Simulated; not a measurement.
The relaxed structure here is a generated cell of ZrCl: the first start was made by placing the elements on the sites of a structure type, and the end was not matched to a known phase here, so it may be hypothetical.

One stationary structure of ZrCl. The numbers are results of PBE (plane waves to 420 eV, PAW, scalar-relativistic), not measurements.

```
CELL_PARAMETERS angstrom
      2.23456    -5.80747     0.00000
      2.23456     5.80747     0.00000
      0.00000     0.00000     3.06668
ATOMIC_POSITIONS crystal
  Cl 0.12301 0.87699 0.25000
  Cl 0.87699 0.12301 0.75000
  Zr 0.34292 0.65708 0.25000
  Zr 0.65708 0.34292 0.75000
```

Find the space group and the Wyckoff positions (tolerance 0.01 Å).

Space group Cmcm (No. 63); a = 4.4691 Å, b = 11.6149 Å, c = 3.0667 Å, α = β = γ = 90.00°

```tsv
atom	site	symmetry	x	y	z
Cl	4c	m2m	0.0000	0.1230	0.2500
Zr	4c	m2m	0.0000	0.3429	0.2500
```

Give the shortest distances between elements (the closest pairs, up to four, under 3.6 Å).

Cl–Zr 2.55 Å; Cl–Cl 3.07 Å; Zr–Zr 3.07 Å.

The volume per atom is 19.90 Å³ and the band gap is no gap (metallic). The density of states at the Fermi level is about 0.88 states/eV/atom (0.05 eV Fermi–Dirac broadening, 11×11×15 k-mesh).

No spin polarisation in the result. The d or f electrons are treated with no Hubbard U.

The run could not lose the symmetry of its start, so the end can be a saddle point.
